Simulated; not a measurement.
Input file for the program:

Input:
```yaml
crystal:
  lattice:
    - [3.8261604905, 0.0, 0.0]
    - [0.0, 3.8261604905, 0.0]
    - [0.0, 0.0, 3.8261604905]
  atoms:
    - { symbol: W, position: [0.0, 0.0, 0.0] }
    - { symbol: O, position: [0.5, 0.0, 0.0] }
    - { symbol: O, position: [0.0, 0.0, 0.5] }
    - { symbol: O, position: [0.0, 0.5, 0.0] }
kpoints:
  mp_grid: { grid: [6, 6, 6] }
basis: { xc_grid: 2 }
hamiltonian:
  xc: pbe
  pseudopotentials: { kind: paw }
scf:
  occupations: { method: fixed }
output:
  optics: { e_range: [0.0, 15.0], de: 0.05, sigma: 0.1, bands: { spectra_wanted_up_to: 12 eV } }
```

Output (shortened):

```
output.optics: the spectra are integrated over the Brillouin zone by k·p interpolation around the k-points, where levels, occupations, output.optics.sigma and …
Pseudopotential: W, paw, valence charge 14
Pseudopotential: O, paw, valence charge 6
Functional definition: PBE
Crystal: 4 atoms, lattice volume = 56.013 Å³
Basis set: ecut = 420 eV, 1045 PW (Γ), exchange–correlation on 54×54×54 points (8 copies of the dense FFT grid, shifted against one another)
Bands: 20, of which v1, the nominal top of the filled ones, is band 16 counted from 1 (15 counted from 0)
Symmetry: 48 space group operations
Space group: Pm-3m (ITA 221), of the structure as read, at distance tolerance 3.8e-5 Å
k-points: 20 of 216
SCF iter   1: F=—  HF=-12088.260179 eV  |F-HF|=—  |Δ(HF+E_count)|=         —  Δρ=3.34e-3  dr2=1.49e-3  ethr=1.77e-3  ⟨swp⟩=4.7  Hψ=1743  notcnv=0  defer=31
preconditioner: auto → Resta (q_TF=auto, 2.485 Å⁻¹)
SCF iter   2: F=—  HF=-12088.260248 eV  |F-HF|=—  |Δ(HF+E_count)|=   6.85e-5  Δρ=1.70e-3  dr2=3.45e-4  ethr=4.66e-6  ⟨swp⟩=2.0  Hψ=917  notcnv=0  defer=33
SCF iter   3: F=—  HF=-12088.260198 eV  |F-HF|=—  |Δ(HF+E_count)|=   4.96e-5  Δρ=6.73e-4  dr2=1.69e-4  ethr=1.08e-6  ⟨swp⟩=2.0  Hψ=675  notcnv=0  defer=33
SCF iter   4: F=—  HF=-12088.260165 eV  |F-HF|=—  |Δ(HF+E_count)|=   3.31e-5  Δρ=6.87e-5  dr2=1.69e-6  ethr=5.27e-7  ⟨swp⟩=2.6  Hψ=602  notcnv=0  defer=17
SCF iter   5: F=—  HF=-12088.259125 eV  |F-HF|=—  |Δ(HF+E_count)|=   1.04e-3  Δρ=3.77e-5  dr2=4.19e-7  ethr=5.28e-9  ⟨swp⟩=2.8  Hψ=745  notcnv=0  defer=12
SCF iter   6: F=—  HF=-12088.259125 eV  |F-HF|=—  |Δ(HF+E_count)|=   8.11e-8  Δρ=1.20e-5  dr2=5.33e-8  ethr=1.31e-9  ⟨swp⟩=2.1  Hψ=564  notcnv=0  defer=13
SCF iter   7: F=—  HF=-12088.259125 eV  |F-HF|=—  |Δ(HF+E_count)|=   3.04e-9  Δρ=2.87e-6  dr2=3.73e-9  ethr=1.67e-10  ⟨swp⟩=2.1  Hψ=589  notcnv=0  defer=13
SCF iter   8: F=—  HF=-12088.259125 eV  |F-HF|=—  |Δ(HF+E_count)|=  2.89e-10  Δρ=1.04e-6  dr2=2.25e-10  ethr=1.17e-11  ⟨swp⟩=2.0  Hψ=639  notcnv=0  defer=13
SCF iter  10: F=-12088.259125 eV  HF=-12088.259125 eV  |F-HF|=1.82e-12  |Δ(HF+E_count)|=  7.28e-12  Δρ=4.44e-8  dr2=4.50e-13  ethr=1.00e-12  ⟨swp⟩=4.8  Hψ=1174  notcnv=0
SCF 1 converged in 10 iterations: F = -12088.259125 eV  dr2 = 4.50e-13
NSCF: frozen V_eff on 20 k-points
Optics k sum: 0 of 20 k-points
Optics k sum: 1 of 20 k-points
Optics k sum: 2 of 20 k-points
Optics k sum: 3 of 20 k-points
Optics k sum: 4 of 20 k-points
Optics k sum: 5 of 20 k-points
Optics k sum: 6 of 20 k-points
Optics k sum: 7 of 20 k-points
Optics k sum: 8 of 20 k-points
Optics k sum: 9 of 20 k-points
Optics k sum: 10 of 20 k-points
Optics k sum: 11 of 20 k-points
Optics k sum: 12 of 20 k-points
Optics k sum: 13 of 20 k-points
Optics k sum: 14 of 20 k-points
Optics k sum: 15 of 20 k-points
Optics k sum: 16 of 20 k-points
Optics k sum: 17 of 20 k-points
Optics k sum: 18 of 20 k-points
Optics k sum: 19 of 20 k-points
Optics k sum: 20 of 20 k-points
Optics k sum: 0 of 20 k-points
Optics k sum: 1 of 20 k-points
Optics k sum: 2 of 20 k-points
Optics k sum: 3 of 20 k-points
Optics k sum: 4 of 20 k-points
Optics k sum: 5 of 20 k-points
Optics k sum: 6 of 20 k-points
Optics k sum: 7 of 20 k-points
Optics k sum: 8 of 20 k-points
Optics k sum: 9 of 20 k-points
Optics k sum: 10 of 20 k-points
Optics k sum: 11 of 20 k-points
Optics k sum: 12 of 20 k-points
Optics k sum: 13 of 20 k-points
Optics k sum: 14 of 20 k-points
Optics k sum: 15 of 20 k-points
Optics k sum: 16 of 20 k-points
Optics k sum: 17 of 20 k-points
Optics k sum: 18 of 20 k-points
Optics k sum: 19 of 20 k-points
Optics k sum: 20 of 20 k-points
output.optics: what the bands over the 31 summed would add to eps1, eps2 and the energy-loss function is held between a lower and an upper bound (11 Lanczos …
SCF converged after 10 iterations
Free energy (F): -12088.259125 eV
Harris-Foulkes:  -12088.259125 eV  (|F-HF|=1.82e-12)
Internal energy: -12088.259125 eV  (E = F + TS)
E sigma→0 (E₀):  -12088.259125 eV
Fermi energy:    5.872249 eV
--- Per-component energies (eV) ---
  E_band       = -356.071203
  E_kinetic    = 968.698078
  E_local      = -2734.504495  (includes V_loc(G=0)·N_el)
  E_nonlocal   = 140.714462
  E_hartree    = 1007.796894
  E_xc         = -484.877676
  E_vxc        = -516.449251  (∫ρ·V_xc dr)
  E_paw        = -9035.273967  (= ΣΔE_a)
  E_vpaw       = -230.131145  (= ΣTr[D̂ρ^β])
  E_aug_tail   = 0.007365  (compensation charges beyond the density's cutoff)
  E_ewald      = -1950.819786
  E_smearing   =  0.000000  (= −TS)
  E_closure    = 0.000000  (closes the sum)
  Σ components = -12088.259125   (vs F -12088.259125, Δ=0.00e0)
  [band-id]    e_kinetic+e_local+e_nonlocal+2·e_hartree+e_vxc+e_vpaw+e_augmentation_tail = -356.071199   (vs E_band -356.071203, Δ=4.60e-6)
--- Band table (eV; the first three rows and the last of 20) ---
  k-point 0: bands = ["-68.9753", "-33.1601", "-33.1601", "-33.1601", "-12.4863", "-11.7042", "-11.7042", "2.7994", "2.7994", "2.7994", "4.7338", "4.7338", "4.7338", "4.8459", "4.8459", "4.8459", "6.4928", "6.4928", "6.4928", "11.3178"]
  k-point 1: bands = ["-68.9753", "-33.1774", "-33.1594", "-33.1594", "-12.3705", "-11.6991", "-11.5068", "1.8858", "2.7573", "2.7573", "3.9994", "3.9994", "4.1727", "4.6591", "4.8114", "4.8114", "6.5057", "7.6218", "7.6218", "11.3209"]
  k-point 2: bands = ["-68.9752", "-33.2115", "-33.1576", "-33.1576", "-12.2395", "-11.6889", "-10.9205", "-0.0849", "2.5654", "2.5654", "3.3440", "3.3440", "3.6480", "4.5185", "4.8204", "4.8204", "6.5318", "9.1778", "9.1778", "11.3271"]
  k-point 19: bands = ["-68.9747", "-33.2211", "-33.2211", "-33.2211", "-10.4660", "-10.4660", "-10.4660", "-1.1593", "-1.1593", "-0.6454", "0.6045", "0.6045", "0.6045", "5.8722", "5.8722", "5.8722", "11.2477", "11.2477", "11.2477", "15.0777"]
```

Cost: around 25 core-seconds (rough) on shared cores.

A made-up cell: these elements were put on the sites of a structure type; the Crystallography Open Database copy checked does not list it. COD files the formula under space group No. 2, 14, 62, 129, 130, 191, so this cell is another polymorph or a model. Whether it is the stable phase at ambient conditions was not checked. The PBE relaxation kept the symmetry of its start. At this level the phase is dynamically unstable (imaginary phonons). No spin polarisation was allowed. No Hubbard U is applied. Spin–orbit coupling is left out wherever it is not named.

Potentials: the later of the program's two PAW sets.

The program is a plane-wave DFT code.
